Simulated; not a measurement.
Input, command and steps of a relaxation.

```yaml
crystal:
  lattice:
    - [4.5977716445, 0.0, 0.0]
    - [0.0, 5.61154481, 0.0]
    - [0.0, 0.0, 3.5031035182]
  atoms:
    - { symbol: Ge, position: [0.2004, 0.3787, 0.0] }
    - { symbol: Ge, position: [0.7996, 0.6213, 0.0] }
    - { symbol: Ge, position: [0.7004, 0.1213, 0.5] }
    - { symbol: Ge, position: [0.2996, 0.8787, 0.5] }
    - { symbol: W, position: [0.0, 0.0, 0.0] }
    - { symbol: W, position: [0.5, 0.5, 0.5] }
basis:
  ecutwfc: 420
kpoints:
  mp_grid: { grid: [4, 4, 6] }
hamiltonian:
  xc: pbe
scf:
  occupations: { method: gaussian, width: 0.1 }
  lower_state_search: "off"
output:
  forces: true
  stress: true
  eigenvalues: true
relax:
  adjacent_minimum: "off"
  f_tol: 0.04
  max_steps: 70
  cell: { stress_tol: 0.4 }
```

```bash
dft run input.yaml --threads 1 --pin off --max-ram 2560MiB --backend cpu --events-out ev --progress --plain --runs-dir out
```

Level of theory: DFT PBE, scalar-relativistic, plane waves, PAW.

Of 20 frames 10 are shown, positions in Å and forces in eV/Å; the SCF threshold varies from step to step. Steps run on the plane waves of an earlier cell, with a Pulay correction in the pressure. The basis is chosen afresh for the last frame, the zero of the energies, and at times for earlier ones too; energy and pressure step there, also at an unchanged geometry. Here that happened at step 10 (-50 meV/atom, 3.6 GPa); the frames before carry an error of that size.

```xyz
6
Lattice="4.5978 0.0000 0.0000 0.0000 5.6115 0.0000 0.0000 0.0000 3.5031" Properties=species:S:1:pos:R:3:forces:R:3 pbc="T T T" step=1 free_energy_over_end_meV_per_atom=1368.50 pressure_GPa=65.71
Ge    0.9214    2.1251    0.0000   -0.4385   -0.4326    0.0000
Ge    3.6764    3.4865    0.0000    0.4385    0.4326    0.0000
Ge    3.2203    0.6807    1.7516   -0.4385    0.4326    0.0000
Ge    1.3775    4.9309    1.7516    0.4385   -0.4326    0.0000
W     0.0000    0.0000    0.0000    0.0000    0.0000    0.0000
W     2.2989    2.8058    1.7516    0.0000    0.0000    0.0000
6
Lattice="5.0454 0.0000 0.0000 0.0000 5.9939 0.0000 0.0000 0.0000 3.6494" Properties=species:S:1:pos:R:3:forces:R:3 pbc="T T T" step=3 free_energy_over_end_meV_per_atom=551.70 pressure_GPa=14.94
Ge    0.9910    2.2597    0.0000    0.1279   -0.2134    0.0000
Ge    4.0544    3.7342    0.0000   -0.1279    0.2134    0.0000
Ge    3.5137    0.7373    1.8247    0.1279    0.2134    0.0000
Ge    1.5317    5.2567    1.8247   -0.1279   -0.2134    0.0000
W     0.0000    0.0000    0.0000    0.0000    0.0000    0.0000
W     2.5227    2.9970    1.8247    0.0000    0.0000    0.0000
6
Lattice="5.4991 0.0000 0.0000 0.0000 6.1036 0.0000 0.0000 0.0000 3.4663" Properties=species:S:1:pos:R:3:forces:R:3 pbc="T T T" step=5 free_energy_over_end_meV_per_atom=386.57 pressure_GPa=3.28
Ge    1.0446    2.2910    0.0000    0.2823    0.0085    0.0000
Ge    4.4545    3.8126    0.0000   -0.2823   -0.0085    0.0000
Ge    3.7942    0.7608    1.7332    0.2823   -0.0085    0.0000
Ge    1.7049    5.3428    1.7332   -0.2823    0.0085    0.0000
W     0.0000    0.0000    0.0000    0.0000    0.0000    0.0000
W     2.7496    3.0518    1.7332    0.0000    0.0000    0.0000
6
Lattice="5.7660 0.0000 0.0000 0.0000 6.1446 0.0000 0.0000 0.0000 3.2768" Properties=species:S:1:pos:R:3:forces:R:3 pbc="T T T" step=7 free_energy_over_end_meV_per_atom=350.52 pressure_GPa=-0.08
Ge    1.0916    2.2994    0.0000    0.0730    0.0012    0.0000
Ge    4.6744    3.8452    0.0000   -0.0730   -0.0012    0.0000
Ge    3.9746    0.7729    1.6384    0.0730   -0.0012    0.0000
Ge    1.7914    5.3717    1.6384   -0.0730    0.0012    0.0000
W     0.0000    0.0000    0.0000    0.0000    0.0000    0.0000
W     2.8830    3.0723    1.6384    0.0000    0.0000    0.0000
6
Lattice="5.7676 0.0000 0.0000 0.0000 6.1810 0.0000 0.0000 0.0000 3.2571" Properties=species:S:1:pos:R:3:forces:R:3 pbc="T T T" step=9 free_energy_over_end_meV_per_atom=349.89 pressure_GPa=0.13
Ge    1.1020    2.2958    0.0000   -0.0109   -0.0278    0.0000
Ge    4.6656    3.8851    0.0000    0.0109    0.0278    0.0000
Ge    3.9858    0.7946    1.6286   -0.0109    0.0278    0.0000
Ge    1.7818    5.3863    1.6286    0.0109   -0.0278    0.0000
W     0.0000    0.0000    0.0000    0.0000    0.0000    0.0000
W     2.8838    3.0905    1.6286    0.0000    0.0000    0.0000
6
Lattice="6.2033 0.0000 0.0000 0.0000 6.0955 0.0000 0.0000 0.0000 3.0457" Properties=species:S:1:pos:R:3:forces:R:3 pbc="T T T" step=12 free_energy_over_end_meV_per_atom=191.28 pressure_GPa=1.38
Ge    1.1794    2.2840    0.0000   -0.3764   -0.0822    0.0000
Ge    5.0239    3.8115    0.0000    0.3764    0.0822    0.0000
Ge    4.2811    0.7637    1.5229   -0.3764    0.0822    0.0000
Ge    1.9223    5.3318    1.5229    0.3764   -0.0822    0.0000
W     0.0000    0.0000    0.0000    0.0000    0.0000    0.0000
W     3.1017    3.0478    1.5229    0.0000    0.0000    0.0000
6
Lattice="6.4290 0.0000 0.0000 0.0000 6.3001 0.0000 0.0000 0.0000 2.7042" Properties=species:S:1:pos:R:3:forces:R:3 pbc="T T T" step=14 free_energy_over_end_meV_per_atom=11.81 pressure_GPa=2.98
Ge    1.0874    2.3488    0.0000   -0.0850    0.0842    0.0000
Ge    5.3416    3.9513    0.0000    0.0850   -0.0842    0.0000
Ge    4.3019    0.8013    1.3521   -0.0850   -0.0842    0.0000
Ge    2.1271    5.4988    1.3521    0.0850    0.0842    0.0000
W     0.0000    0.0000    0.0000    0.0000    0.0000    0.0000
W     3.2145    3.1500    1.3521    0.0000    0.0000    0.0000
6
Lattice="6.4381 0.0000 0.0000 0.0000 6.4313 0.0000 0.0000 0.0000 2.6857" Properties=species:S:1:pos:R:3:forces:R:3 pbc="T T T" step=16 free_energy_over_end_meV_per_atom=2.42 pressure_GPa=0.96
Ge    1.0720    2.3862    0.0000   -0.0344    0.0357    0.0000
Ge    5.3661    4.0451    0.0000    0.0344   -0.0357    0.0000
Ge    4.2911    0.8294    1.3429   -0.0344   -0.0357    0.0000
Ge    2.1470    5.6019    1.3429    0.0344    0.0357    0.0000
W     0.0000    0.0000    0.0000    0.0000    0.0000    0.0000
W     3.2191    3.2156    1.3429    0.0000    0.0000    0.0000
6
Lattice="6.4026 0.0000 0.0000 0.0000 6.5171 0.0000 0.0000 0.0000 2.6845" Properties=species:S:1:pos:R:3:forces:R:3 pbc="T T T" step=18 free_energy_over_end_meV_per_atom=0.13 pressure_GPa=0.19
Ge    1.0520    2.4112    0.0000   -0.0008    0.0031    0.0000
Ge    5.3507    4.1058    0.0000    0.0008   -0.0031    0.0000
Ge    4.2533    0.8473    1.3422   -0.0008   -0.0031    0.0000
Ge    2.1493    5.6698    1.3422    0.0008    0.0031    0.0000
W     0.0000    0.0000    0.0000    0.0000    0.0000    0.0000
W     3.2013    3.2585    1.3422    0.0000    0.0000    0.0000
6
Lattice="6.4284 0.0000 0.0000 0.0000 6.5050 0.0000 0.0000 0.0000 2.6823" Properties=species:S:1:pos:R:3:forces:R:3 pbc="T T T" step=20 free_energy_over_end_meV_per_atom=0.00 pressure_GPa=-0.01
Ge    1.0589    2.4100    0.0000    0.0010   -0.0004    0.0000
Ge    5.3695    4.0950    0.0000   -0.0010    0.0004    0.0000
Ge    4.2731    0.8425    1.3412    0.0010    0.0004    0.0000
Ge    2.1553    5.6625    1.3412   -0.0010   -0.0004    0.0000
W     0.0000    0.0000    0.0000    0.0000    0.0000    0.0000
W     3.2142    3.2525    1.3412    0.0000    0.0000    0.0000
```

The start puts this composition into another compound's structure type, which needn't suit it. At the end the space group is Pnnm (tolerance 0.05 Å).

Time: 4.1 min on 1 thread of Intel(R) Xeon(R) Platinum 8488C (Sapphire Rapids), on a shared host, peak memory 0.53 GiB.

The k mesh is coarse. Spin–orbit coupling is left out, which can shift energies with elements as heavy as these.